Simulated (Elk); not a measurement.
Momentum density of TiHg (P4/mmm)

```
CELL_PARAMETERS angstrom
3.00900 0.00000 0.00000
0.00000 3.00900 0.00000
0.00000 0.00000 4.04100
ATOMIC_POSITIONS crystal
Ti 0.50000 0.50000 0.50000
Hg 0.00000 0.00000 0.00000
```

Level of theory, where no other is named: LDA, all-electron APW+lo in Elk 11.2.3 with local patches, scalar-relativistic. k mesh 10×10×8, Fermi-Dirac smearing of 0.027 eV, RKmax 7.5. Cell and positions are as listed in the database, not relaxed.

The momentum density of the 30 electrons in bands (cores left out) is summed up to 8 bohr⁻¹ and integrated over planes: J(p) = ∬ ρ(p) d²p⊥, in electrons a cell per bohr⁻¹, impulse approximation, no correlation correction.

(1) What are the directional profiles (Cartesian directions)?

(2) How many electrons have |p| along the first direction under 4 bohr⁻¹?

Results:

(1) 

| p (bohr⁻¹) | J[x] | J[z] |
| --- | --- | --- |
| 0.00 | 10.862 | 10.343 |
| 0.25 | 9.887 | 10.033 |
| 0.50 | 8.988 | 8.975 |
| 0.75 | 7.299 | 7.611 |
| 1.00 | 6.069 | 6.066 |
| 1.25 | 4.937 | 4.801 |
| 1.50 | 3.884 | 3.865 |
| 1.75 | 2.951 | 2.947 |
| 2.00 | 2.069 | 2.112 |
| 2.25 | 1.573 | 1.514 |
| 2.50 | 1.074 | 1.075 |
| 2.75 | 0.760 | 0.720 |
| 3.00 | 0.486 | 0.492 |
| 3.25 | 0.360 | 0.364 |
| 3.50 | 0.259 | 0.260 |
| 3.75 | 0.206 | 0.194 |
| 4.00 | 0.166 | 0.169 |

(2) Twice the area under J[x] is 28.16 (the cutoff trims the planes, and the coarse grid in p adds an error of a per cent or so) of 30; the rest lies at higher momentum, in the tails that orthogonality to the cores and any tightly bound shells give, or beyond the cutoff.

Keep in mind: no spin-orbit coupling on heavy atoms; this read-out of Elk was held against a second program or published values on a few crystals only; momentum cutoff trims the tails of tight shells; anisotropy of a metal carries mesh noise.

Cost: the Elk run behind this (2 atoms in its input, one SCF iteration) took 2.3 min on one thread of Arm Neoverse V1. Command: `OMP_NUM_THREADS=1 elk`. The host was shared with other jobs.
